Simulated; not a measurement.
MoS$_{2}$:
```xyz
3
Lattice="1.5766 0.9102 5.9989 -1.5766 0.9102 5.9989 0.0000 -1.8205 5.9989" Properties=species:S:1:pos:R:3 pbc="T T T"
Mo     0.0000     0.0000    17.9922
S      0.0000     0.0000     7.5588
S      0.0000     0.0000     4.4317
```

Relaxed with PBE+D3(BJ). Special points in fractions of this cell's reciprocal vectors: Γ (0.000, 0.000, 0.000); T (0.500, 0.500, 0.500); H2 (0.818, 0.182, 0.500); H0 (0.500, -0.182, 0.182); L (0.500, 0.000, 0.000); S0 (0.341, -0.341, 0.000); S2 (0.659, 0.000, 0.341); F (0.500, 0.000, 0.500).

**Question.** List the band energies nearest the valence-band maximum at these points for DFT-PBE+D3(BJ) with spin–orbit coupling with PAW potentials.

**Answer.** In eV from the valence-band maximum; about four levels below and three above (degenerate sets whole), none deeper than 8.9 eV; points with the same levels are listed once.

```csv
k,below,above
Γ,-1.35 -1.35 -1.10 -1.10,1.90 1.90 1.98 1.98
T,-2.21 -2.21 0.00 0.00,2.04 2.04 2.09 2.09
H2,-2.89 -2.88 -0.89 -0.75,1.01 1.01 2.09
L,-1.64 -1.64 -1.54 -1.54,1.57 1.57 1.95 1.95
S0,-2.96 -2.96 -0.87 -0.73,0.97 0.98 2.10
F,-1.89 -1.89 -1.37 -1.37,1.51 1.51 2.10 2.10
```

Space group R3m. Symmetry was held in the PBE+D3(BJ) relaxation. The run is not spin-polarised.

Potentials: the earlier of the program's two PAW sets.
